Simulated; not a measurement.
# Notes on NbCr3

```xyz
4
Lattice="3.8012 0.0000 0.0000 0.0000 3.8012 0.0000 0.0000 0.0000 3.8012" Properties=species:S:1:pos:R:3 pbc="T T T"
Nb    0.0000    0.0000    0.0000
Cr    0.0000    1.9006    1.9006
Cr    1.9006    0.0000    1.9006
Cr    1.9006    1.9006    0.0000
```

Level: PBE, non-collinear spin; 420 eV; 6×6×6 Γ-centred mesh; cold occupations (width 0.0118 eV); the program, fixed geometry.

Magnetic state (reached from a saved solution, and it need not be the lowest): Cr2 along (0.92, 0.00, -0.40), Cr3 along (0.92, 0.00, -0.40), Cr4 along (0.92, 0.00, -0.40).

(1) Give the spin moments.

(2) What is the formation energy?

(3) Is the cell too large or too small?

(4) Give the Bader charges.

(5) Describe some of the short contacts.

(6) Metal or insulator?

Origin: a known structure type with other elements, at an estimated volume, so it need not be a known compound.

## Answers

(1) Cr2 0.84, Cr3 0.84, Cr4 0.84 μB of spin moment in Bader basins; net size 2.59 μB a cell.

(2) 0.51 eV an atom against the elements' usual phases (free molecules for gases, crystals otherwise, with no correction for O₂ or N₂), so at this geometry it isn't bound against them. 

(3) The pressure is 0.3 GPa (compression positive), so with the atoms held at these fractions the cell is close to zero pressure.

(4) Bader charges in e: Nb +0.31, Cr -0.10. In the mean Nb gives up most and Cr takes most.

(5) Nb–Cr at 2.69 Å: least valence density 0.31 e/Å³ and ELF 0.25 there. Cr–Cr at 2.69 Å: least valence density 0.29 e/Å³ and ELF 0.33 there. Both are smooth PAW fields, read partly inside the augmentation spheres.

(6) It is a metal, with about 7.2 states/eV a cell as the mean within 0.25 eV of the Fermi level, mostly Cr d (81 %).

Run time: the run behind this (4 atoms in its input) took 1.9 min on 2 threads (processor not recorded). The program was a development build.
